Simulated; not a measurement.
Input:

Input:
```yaml
crystal:
  lattice:
    - [3.5509699346, 0.0, 0.0]
    - [-1.7754849673, 3.0752301715, 0.0]
    - [0.0, 0.0, 46.0]
  periodic: [true, true, false]
  atoms:
    - { symbol: As, position: [0.3333333333, 0.6666666667, 0.3921905724] }
    - { symbol: Si, position: [0.6666666667, 0.3333333333, 0.41634463] }
    - { symbol: As, position: [0.6666666667, 0.3333333333, 0.4675833663] }
    - { symbol: W, position: [0.0, 0.0, 0.5] }
    - { symbol: As, position: [0.6666666667, 0.3333333333, 0.5324166337] }
    - { symbol: Si, position: [0.6666666667, 0.3333333333, 0.58365537] }
    - { symbol: As, position: [0.3333333333, 0.6666666667, 0.6078094276] }
kpoints:
  mp_grid: { grid: [12, 12, 1] }
basis: { xc_grid: 2 }
hamiltonian:
  xc: pbe
  pseudopotentials: { kind: paw }
scf:
  occupations: { method: gaussian, width: 0.005 }
relax:
  f_tol: 0.005
  max_steps: 150
output:
  eigenvalues: true
  stress: true
  write_potential: true
  volumetric_format: []
```

Output (shortened):

```
WARN output.stress: scf.convergence.dr2_threshold = 2.5e-8 eV (the default of a walk held to its f_tol) is looser than the 7e-10 eV advised for a printed …
Pseudopotential: As, paw, valence charge 15
Pseudopotential: Si, paw, valence charge 4
Pseudopotential: W, paw, valence charge 14
Functional definition: PBE
Crystal: 7 atoms, lattice volume = 502.322 Å³
Basis set: ecut = 420 eV, 9675 PW (Γ), exchange–correlation on 48×48×640 points (8 copies of the dense FFT grid, shifted against one another)
Bands: 50, of which v1, the nominal top of the filled ones, is band 41 counted from 1 (40 counted from 0)
Symmetry: 12 space group operations
Space group: P-6m2 (ITA 187), of the structure as read, at distance tolerance 7.9e-5 Å
k-points: 19 of 144 (time reversal used)
SCF iter   1: F=—  HF=-31081.157552 eV  |F-HF|=—  |Δ(HF+E_count)|=         —  Δρ=3.56e-3  dr2=8.01e-1  ethr=1.77e-3  ⟨swp⟩=13.5  Hψ=5806  notcnv=0  defer=1
preconditioner: auto → Resta (q_TF=auto, 2.017 Å⁻¹)
SCF iter   2: F=—  HF=-31081.234822 eV  |F-HF|=—  |Δ(HF+E_count)|=   7.73e-2  Δρ=5.89e-3  dr2=1.76e0  ethr=9.77e-4  ⟨swp⟩=4.4  Hψ=1749  notcnv=0  defer=51
SCF iter   3: F=—  HF=-31081.090245 eV  |F-HF|=—  |Δ(HF+E_count)|=   1.45e-1  Δρ=2.21e-3  dr2=1.67e-1  ethr=9.77e-4  ⟨swp⟩=3.4  Hψ=1411  notcnv=0  defer=55
SCF iter   4: F=—  HF=-31081.077157 eV  |F-HF|=—  |Δ(HF+E_count)|=   1.31e-2  Δρ=7.34e-4  dr2=1.45e-2  ethr=2.04e-4  ⟨swp⟩=3.7  Hψ=1519  notcnv=0  defer=57
SCF iter   5: F=—  HF=-31081.074877 eV  |F-HF|=—  |Δ(HF+E_count)|=   2.28e-3  Δρ=2.58e-4  dr2=1.93e-3  ethr=1.76e-5  ⟨swp⟩=3.8  Hψ=1660  notcnv=0  defer=57
SCF iter   6: F=—  HF=-31081.074614 eV  |F-HF|=—  |Δ(HF+E_count)|=   2.63e-4  Δρ=1.45e-4  dr2=2.14e-4  ethr=2.35e-6  ⟨swp⟩=4.6  Hψ=2117  notcnv=0  defer=57
SCF iter   7: F=—  HF=-31081.074535 eV  |F-HF|=—  |Δ(HF+E_count)|=   7.91e-5  Δρ=2.57e-5  dr2=7.64e-6  ethr=2.62e-7  ⟨swp⟩=3.2  Hψ=1907  notcnv=0  defer=57
SCF iter   8: F=—  HF=-31081.074535 eV  |F-HF|=—  |Δ(HF+E_count)|=   4.39e-7  Δρ=9.79e-6  dr2=8.67e-7  ethr=9.32e-9  ⟨swp⟩=3.9  Hψ=2169  notcnv=0  defer=57
SCF iter   9: F=-31081.074535 eV  HF=-31081.074535 eV  |F-HF|=5.76e-8  |Δ(HF+E_count)|=   1.39e-7  Δρ=3.00e-6  dr2=5.39e-8  ethr=7.62e-10  ⟨swp⟩=29.8  Hψ=11462  notcnv=0
SCF 1 converged in 9 iterations: F = -31081.074535 eV  dr2 = 5.39e-8
  Residual-converged pass: ⟨swp⟩=1.1  Hψ=1027  notcnv=0  max |occ|·‖R‖ = 7.1e-9 eV (tolerance 1.0e-8 eV)  dr2=5.39e-8  dr2_onsite=5.45e-9  max |Δocc| = 0.0e0
relax step   1: F+E_penalty+E_count = -31081.07453457 eV  Δ(F+E_penalty+E_count) = +0.000e0 eV  max|allowed force component| = 4.563e-1 eV/Å  Δτ_max = 0.0000 Å  (9 SCF iters, dr2 threshold 6.25e-7 eV, accepted)
Crystal: 7 atoms, lattice volume = 502.322 Å³
iter 1 solved again at ethr=8.59e-5 eV; its pass at ethr=3.10e-3 eV (dr2=7.04e-2 eV) is discarded
SCF iter   1: F=—  HF=-31081.086354 eV  |F-HF|=—  |Δ(HF+E_count)|=         —  Δρ=3.45e-3  dr2=6.70e-2  ethr=8.59e-5  ⟨swp⟩=2.9  Hψ=3582  notcnv=0  defer=59
preconditioner: auto → Resta (q_TF=auto, 2.017 Å⁻¹)
SCF iter   2: F=—  HF=-31081.088986 eV  |F-HF|=—  |Δ(HF+E_count)|=   2.63e-3  Δρ=2.04e-3  dr2=1.06e-1  ethr=8.18e-5  ⟨swp⟩=4.1  Hψ=1592  notcnv=0  defer=59
SCF iter   3: F=—  HF=-31081.081030 eV  |F-HF|=—  |Δ(HF+E_count)|=   7.96e-3  Δρ=1.58e-3  dr2=1.95e-2  ethr=8.18e-5  ⟨swp⟩=4.0  Hψ=1625  notcnv=0  defer=58
SCF iter   4: F=—  HF=-31081.079612 eV  |F-HF|=—  |Δ(HF+E_count)|=   1.42e-3  Δρ=4.89e-4  dr2=9.99e-4  ethr=2.37e-5  ⟨swp⟩=3.1  Hψ=1488  notcnv=0  defer=58
SCF iter   5: F=—  HF=-31081.079610 eV  |F-HF|=—  |Δ(HF+E_count)|=   2.76e-6  Δρ=1.32e-4  dr2=1.79e-4  ethr=1.22e-6  ⟨swp⟩=3.0  Hψ=1596  notcnv=0  defer=58
SCF iter   6: F=—  HF=-31081.079604 eV  |F-HF|=—  |Δ(HF+E_count)|=   5.45e-6  Δρ=4.37e-5  dr2=2.04e-5  ethr=2.18e-7  ⟨swp⟩=3.0  Hψ=1423  notcnv=0  defer=58
SCF iter   7: F=-31081.079602 eV  HF=-31081.079603 eV  |F-HF|=1.12e-6  |Δ(HF+E_count)|=   7.52e-7  Δρ=1.54e-5  dr2=2.24e-6  ethr=1.59e-8  ⟨swp⟩=29.8  Hψ=12810  notcnv=0
SCF 2 converged in 7 iterations: F = -31081.079602 eV  dr2 = 2.24e-6
relax step   2: F+E_penalty+E_count = -31081.07960234 eV  Δ(F+E_penalty+E_count) = -5.068e-3 eV  max|allowed force component| = 4.488e-1 eV/Å  Δτ_max = 0.0882 Å  (7 SCF iters, dr2 threshold 1.30e-5 eV, accepted)
Crystal: 7 atoms, lattice volume = 502.322 Å³
SCF iter   1: F=—  HF=-31081.098146 eV  |F-HF|=—  |Δ(HF+E_count)|=         —  Δρ=1.73e-3  dr2=1.56e-2  ethr=2.04e-4  ⟨swp⟩=5.3  Hψ=2079  notcnv=0  defer=57
preconditioner: auto → Resta (q_TF=auto, 2.017 Å⁻¹)
SCF iter   2: F=—  HF=-31081.097901 eV  |F-HF|=—  |Δ(HF+E_count)|=   2.45e-4  Δρ=9.79e-4  dr2=1.97e-2  ethr=1.90e-5  ⟨swp⟩=4.5  Hψ=1857  notcnv=0  defer=57
SCF iter   3: F=—  HF=-31081.096741 eV  |F-HF|=—  |Δ(HF+E_count)|=   1.16e-3  Δρ=7.75e-4  dr2=8.00e-3  ethr=1.90e-5  ⟨swp⟩=3.9  Hψ=1612  notcnv=0  defer=57
SCF iter   4: F=—  HF=-31081.096228 eV  |F-HF|=—  |Δ(HF+E_count)|=   5.12e-4  Δρ=3.69e-4  dr2=1.19e-3  ethr=9.75e-6  ⟨swp⟩=3.2  Hψ=1404  notcnv=0  defer=57
SCF iter   5: F=—  HF=-31081.096070 eV  |F-HF|=—  |Δ(HF+E_count)|=   1.58e-4  Δρ=1.03e-4  dr2=1.22e-4  ethr=1.46e-6  ⟨swp⟩=3.0  Hψ=1561  notcnv=0  defer=57
SCF iter   6: F=-31081.096056 eV  HF=-31081.096059 eV  |F-HF|=3.35e-6  |Δ(HF+E_count)|=   1.08e-5  Δρ=2.85e-5  dr2=6.90e-6  ethr=1.54e-8  ⟨swp⟩=28.2  Hψ=12418  notcnv=0
SCF 3 converged in 6 iterations: F = -31081.096056 eV  dr2 = 6.90e-6
relax step   3: F+E_penalty+E_count = -31081.09605608 eV  Δ(F+E_penalty+E_count) = -1.645e-2 eV  max|allowed force component| = 2.735e-2 eV/Å  Δτ_max = 0.0362 Å  (6 SCF iters, dr2 threshold 1.26e-5 eV, accepted)
Crystal: 7 atoms, lattice volume = 502.322 Å³
SCF iter   1: F=—  HF=-31081.096092 eV  |F-HF|=—  |Δ(HF+E_count)|=         —  Δρ=4.33e-5  dr2=1.57e-5  ethr=8.85e-8  ⟨swp⟩=3.2  Hψ=1811  notcnv=0  defer=57
preconditioner: auto → Resta (q_TF=auto, 2.017 Å⁻¹)
SCF iter   2: F=—  HF=-31081.096096 eV  |F-HF|=—  |Δ(HF+E_count)|=   4.29e-6  Δρ=2.90e-5  dr2=1.49e-5  ethr=1.92e-8  ⟨swp⟩=3.0  Hψ=1564  notcnv=0  defer=57
SCF iter   3: F=—  HF=-31081.096095 eV  |F-HF|=—  |Δ(HF+E_count)|=   1.25e-6  Δρ=1.72e-5  dr2=2.94e-6  ethr=1.82e-8  ⟨swp⟩=3.0  Hψ=1385  notcnv=0  defer=57
SCF iter   4: F=—  HF=-31081.096095 eV  |F-HF|=—  |Δ(HF+E_count)|=   3.28e-8  Δρ=8.90e-6  dr2=8.13e-7  ethr=3.59e-9  ⟨swp⟩=2.9  Hψ=1380  notcnv=0  defer=57
SCF iter   5: F=-31081.096095 eV  HF=-31081.096095 eV  |F-HF|=1.51e-8  |Δ(HF+E_count)|=   4.65e-8  Δρ=2.14e-6  dr2=2.84e-8  ethr=5.70e-11  ⟨swp⟩=19.3  Hψ=10582  notcnv=0
SCF 4 converged in 5 iterations: F = -31081.096095 eV  dr2 = 2.84e-8
relax step   4: F+E_penalty+E_count = -31081.09609489 eV  Δ(F+E_penalty+E_count) = -3.881e-5 eV  max|allowed force component| = 2.674e-3 eV/Å  Δτ_max = 0.0013 Å  (5 SCF iters, dr2 threshold 4.68e-8 eV, accepted)
Crystal: 7 atoms, lattice volume = 502.322 Å³
iter 1 solved again at ethr=4.01e-11 eV; its pass at ethr=3.10e-3 eV (dr2=3.29e-8 eV) is discarded
SCF iter   1: F=—  HF=-31081.096146 eV  |F-HF|=—  |Δ(HF+E_count)|=         —  Δρ=2.23e-6  dr2=3.33e-8  ethr=4.01e-11  ⟨swp⟩=1.4  Hψ=2374  notcnv=0
preconditioner: auto → Resta (q_TF=auto, 2.017 Å⁻¹)
SCF iter   2: F=—  HF=-31081.096095 eV  |F-HF|=—  |Δ(HF+E_count)|=   5.09e-5  Δρ=1.55e-6  dr2=4.11e-8  ethr=4.01e-11  ⟨swp⟩=3.0  Hψ=1930  notcnv=0
SCF iter   3: F=—  HF=-31081.096095 eV  |F-HF|=—  |Δ(HF+E_count)|=   3.78e-9  Δρ=1.24e-6  dr2=3.29e-8  ethr=4.01e-11  ⟨swp⟩=3.0  Hψ=1206  notcnv=0
SCF iter   4: F=-31081.096095 eV  HF=-31081.096095 eV  |F-HF|=2.36e-10  |Δ(HF+E_count)|=   2.77e-9  Δρ=2.02e-7  dr2=6.00e-10  ethr=3.05e-11  ⟨swp⟩=14.4  Hψ=8845  notcnv=0
SCF 5 converged in 4 iterations: F = -31081.096095 eV  dr2 = 6.00e-10
relax step   5: F+E_penalty+E_count = -31081.09609490 eV  Δ(F+E_penalty+E_count) = -7.552e-9 eV  max|allowed force component| = 2.648e-3 eV/Å  Δτ_max = 0.0000 Å  (4 SCF iters, accepted)
WARN: The output density's exchange-correlation potential varies sharply where the density is thin …
the relaxation is at rest under the 12 symmetry operations that the run kept from its start: a minimum is not shown …
SCF converged after 4 iterations
Stability not checked: this state was not tested for a lower state beside it, because too few of the mixer's solves of this state at the end of the SCF gave a …
Free energy (F): -31081.096095 eV
Harris-Foulkes:  -31081.096095 eV  (|F-HF|=2.36e-10)
Internal energy: -31081.096095 eV  (E = F + TS)
E sigma→0 (E₀):  -31081.096095 eV
Fermi energy:    -4.185506 eV
--- Per-component energies (eV) ---
  E_band       = -2355.503006
  E_kinetic    = 947.052904
  E_local      = -430087.068390  (includes V_loc(G=0)·N_el)
  E_nonlocal   = -2628.120627
  E_hartree    = 214633.889134
  E_xc         = -695.192905
  E_vxc        = -650.752856  (∫ρ·V_xc dr)
  E_paw        = -16930.376382  (= ΣΔE_a)
  E_vpaw       = 795.601155  (= ΣTr[D̂ρ^β])
  E_aug_tail   = -0.000020  (compensation charges beyond the density's cutoff)
  E_ewald      = 203678.720191
  E_smearing   =  0.000000  (= −TS)
  E_closure    =  0.000000  (closes the sum)
  Σ components = -31081.096095   (vs F -31081.096095, Δ=0.00e0)
  [band-id]    e_kinetic+e_local+e_nonlocal+2·e_hartree+e_vxc+e_vpaw+e_augmentation_tail = -2355.509567   (vs E_band -2355.503006, Δ=-6.56e-3)
--- Forces (eV/Å), atoms counted from 1 ---
  atom   1  As     0.00000000     0.00000000    -0.00018433
  atom   2  Si     0.00000000     0.00000000    -0.00252170
  atom   3  As     0.00000000     0.00000000     0.00264781
  atom   4  W      0.00000000     0.00000000     0.00000000
  atom   5  As     0.00000000     0.00000000    -0.00264781
  atom   6  Si     0.00000000     0.00000000     0.00252170
  atom   7  As     0.00000000     0.00000000     0.00018433
  max |Σ_I F_I| component: 7.75e-17 eV/Å
--- 2D stress c σ (N/m, compression-positive) ---
        4.999504       0.000000       0.000000
        0.000000       4.999504       0.000000
        0.000000       0.000000       0.000000
  P = ½ c Tr σ = 4.9995 N/m
--- Band table (eV; the first three rows and the last of 19) ---
  k-point 0: bands = ["-78.4821", "-42.7791", "-42.7791", "-42.6483", "-40.0652", "-40.0652", "-40.0652", "-40.0652", "-40.0255", "-40.0255", "-40.0255", "-40.0255", "-40.0129", "-40.0129", "-40.0054", "-39.9864", "-39.9777", "-39.9777", "-39.9723", …
  k-point 1: bands = ["-78.4819", "-42.7856", "-42.7809", "-42.6479", "-40.0652", "-40.0652", "-40.0647", "-40.0647", "-40.0257", "-40.0257", "-40.0255", "-40.0255", "-40.0127", "-40.0127", "-40.0051", "-39.9864", "-39.9778", "-39.9768", "-39.9728", …
  k-point 2: bands = ["-78.4813", "-42.8032", "-42.7856", "-42.6470", "-40.0653", "-40.0653", "-40.0636", "-40.0636", "-40.0261", "-40.0261", "-40.0256", "-40.0256", "-40.0120", "-40.0120", "-40.0044", "-39.9863", "-39.9779", "-39.9745", "-39.9742", …
  k-point 18: bands = ["-78.4783", "-42.8481", "-42.8472", "-42.6428", "-40.0628", "-40.0628", "-40.0610", "-40.0610", "-40.0272", "-40.0272", "-40.0270", "-40.0270", "-40.0089", "-40.0089", "-40.0008", "-39.9847", "-39.9832", "-39.9793", "-39.9658", …
  ° read free of the cell's end (the report's vacuum.weakly_bound_levels)
--- Relaxed structure (5 steps of the walk, 5 accepted, 0 SCFs on fresh bases) ---
  F+E_penalty+E_count = -31081.09609490 eV   max|allowed force component| = 2.648e-3 eV/Å
  cell:  # Å, volume = 502.3223 Å³
    - [3.550969934635584, 0.0, 0.0]
    - [-1.775484967317792, 3.075230171469183, 0.0]
    - [0.0, 0.0, 46.0]
  atoms:
    - { symbol: As, position: [0.3333333333333332, 0.6666666666666665, 0.3910624381022976] }
    - { symbol: Si, position: [0.6666666666666666, 0.33333333333333326, 0.41583743893354697] }
    - { symbol: As, position: [0.6666666666666666, 0.33333333333333326, 0.4669735214426653] }
    - { symbol: W, position: [-5.2867763078234667e-17, -4.758098676895717e-17, 0.5] }
    - { symbol: As, position: [0.6666666666666666, 0.33333333333333326, 0.5330264785573346] }
    - { symbol: Si, position: [0.6666666666666666, 0.33333333333333326, 0.584162561066453] }
    - { symbol: As, position: [0.3333333333333332, 0.6666666666666665, 0.6089375618977023] }
```

Cost: about 4 core-minutes (a rough figure) on shared cores.

This run is a variant of the relaxed cell: strain -2 % along x, -2 % along y, atoms relaxed.

The layer was typed in or built on a layer type; whether it exists free-standing was not checked. The strained cell keeps its size and symmetry.

Potentials: the later of the program's two PAW sets.

The program is a plane-wave DFT code.
